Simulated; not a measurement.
# ThCo5: reading a single point

```yaml
crystal:
  lattice:
    - [2.51419, 4.35470, 0.00000]
    - [-2.51419, 4.35470, 0.00000]
    - [0.00000, 0.00000, 4.02502]
  atoms:
    - { symbol: Co, position: [0.50000, 0.50000, 0.50000] }
    - { symbol: Co, position: [0.50000, 0.00000, 0.50000] }
    - { symbol: Co, position: [0.00000, 0.50000, 0.50000] }
    - { symbol: Co, position: [0.33330, 0.33340, 0.00000] }
    - { symbol: Co, position: [0.66660, 0.66670, 0.00000] }
    - { symbol: Th, position: [0.00000, 0.00000, 0.00000] }
```

Single point with PBE, no spin polarisation. Cutoff 420 eV, PAW datasets, 8×8×8 Γ-centred k mesh, fermi-dirac filling (width 0.0168 eV).

(1) What happens at the Fermi level?

(2) How is the charge shared?

(3) Describe some of the short contacts.

(4) Is the cell too large or too small?

(5) Is it stable against the elements?

Origin: a database entry at a rescaled volume. Caveats: no spin polarisation, so a magnetic state may lie lower; atoms or cell far from equilibrium.

Answers

(1) It is a metal, with about 15 states/eV a cell as the mean within 0.25 eV of the Fermi level, mostly Co d (91 %).

(2) Bader charges in e: Th +1.59, Co -0.32. In the mean Th gives up most and Co takes most.

(3) Co–Co at 2.48 Å: least valence density 0.34 e/Å³ and ELF 0.30 there. Co–Th at 2.90 Å: least valence density 0.26 e/Å³ and ELF 0.22 there. These are pseudo-fields; inside the PAW spheres they differ from the all-electron ones.

(4) The pressure is -11.1 GPa (compression positive), so with the atoms held at these fractions the cell would first shrink.

(5) -0.04 eV an atom against the elements' usual phases (free molecules for gases, crystals otherwise, with no correction for O₂ or N₂), too near zero to call. Relaxing would lower it.

Time and hardware: the run behind this (6 atoms in its input) took 66 s of wall time on one thread (processor not recorded). The program was a development build.
